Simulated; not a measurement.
Input:

LaOF:
```xyz
6
Lattice="2.0066 1.1585 6.6895 -2.0066 1.1585 6.6895 0.0000 -2.3171 6.6895" Properties=species:S:1:pos:R:3 pbc="T T T"
La     0.0000     0.0000    14.8859
La     0.0000     0.0000     5.1826
O      0.0000     0.0000    12.5049
O      0.0000     0.0000     7.5636
F      0.0000     0.0000    17.4801
F      0.0000     0.0000     2.5885
```

This is the PBEsol-relaxed structure. Cartesian axes are those of the cell as given.

### Question
All from PBEsol (plane waves, PAW), unless another level is named. Predict the Poisson's ratio.

### Answer
0.30.

### Question
What about the elastic constants (relaxed ions, GPa)?

### Answer
C11 = 194, C12 = 87.9, C13 = 82.8, C14 = 7.7, C33 = 178, C44 = 56.1.

Space group R-3m. The first step of the workflow began from a Materials Project structure, measured or hypothetical; the Crystallography Open Database files this formula in space group No. 166, but the cells were not matched. Its standing as an ambient phase is unchecked. The PBEsol relaxation kept the symmetry of its start; its stability against distortions is not shown here. Spin–orbit coupling is left out wherever it is not named.

Potentials: the later of the program's two PAW sets.
